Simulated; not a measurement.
RbLuS₂ in space group R-3m (No. 166; Lu on 3b, S on 6c, Rb on 3a) at seven volumes, r²SCAN (plane waves, PAW), shape and atoms relaxed at each. One row is withheld.

```csv
V (Å³/atom),P (GPa),gap on the k-mesh (eV)
23.781,5.67,2.38
24.565,3.47,2.49
25.349,1.60,2.59
26.133,0.00,2.67
26.917,-1.35,2.75
27.701,-2.49,2.81
28.485,?,?
```

**Question.** Fit the shown pressures and predict the withheld one.

**Answer.** Third-order Birch–Murnaghan: P = (3/2)B₀(x^(7/2) − x^(5/2))[1 + (3/4)(B′ − 4)(x − 1)] with x = (V₀/V)^(2/3). Least squares on the six rows gives V₀ = 26.136 Å³/atom, B₀ = 48.76 GPa, B′ = 4.41. At V = 28.485, x = 0.9442 and P = -3.47 GPa. The run itself gave -3.46 GPa.

**Question.** Do the same for the gap.

**Answer.** A parabola in y = ln(V/V₀) gives E_g = 2.67 + (2.6)y + (-5)y² eV; at y = 0.0861 that is 2.86 eV. The run gave 2.87 eV.

The workflow started from an entry of the Crystallography Open Database (COD, 293 K). Whether it is the stable phase at ambient conditions was not checked. Symmetry was held in the r²SCAN relaxation; whether a distortion lowers the energy is not shown. Spin–orbit coupling is left out wherever it is not named.

Potentials: the later of the program's two PAW sets.
